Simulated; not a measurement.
FeTe2 in space group Pnnm (No. 58; Fe on 2a, Te on 4g) at seven volumes, PBE in a plane-wave PAW code, shape and atoms relaxed at each. One row is withheld.

| V (Å³/atom) | P (GPa) |
|---|---|
| 19.436 | 11.26 |
| 20.077 | ? |
| 20.717 | 3.11 |
| 21.358 | 0.00 |
| 21.999 | -2.61 |
| 22.640 | -4.79 |
| 23.280 | -6.61 |

Question: Fit the shown pressures and predict the withheld one.

Answer: P = (3/2)B₀(x^(7/2) − x^(5/2))[1 + (3/4)(B′ − 4)(x − 1)] with x = (V₀/V)^(2/3). Least squares on the six rows gives V₀ = 21.358 Å³/atom, B₀ = 94.7 GPa, B′ = 4.90. At V = 20.077, x = 1.0421 and P = 6.82 GPa. The run itself gave 6.83 GPa.

The workflow started from an entry of the Crystallography Open Database (COD). Its standing as an ambient phase is unchecked. The PBE relaxation kept the symmetry of its start; its stability against distortions is not shown here. The workflow began spin-polarised and lost its moments. Scalar-relativistic: spin–orbit coupling is off unless named, which matters more the heavier the elements.

Potentials: the later of the program's two PAW sets.
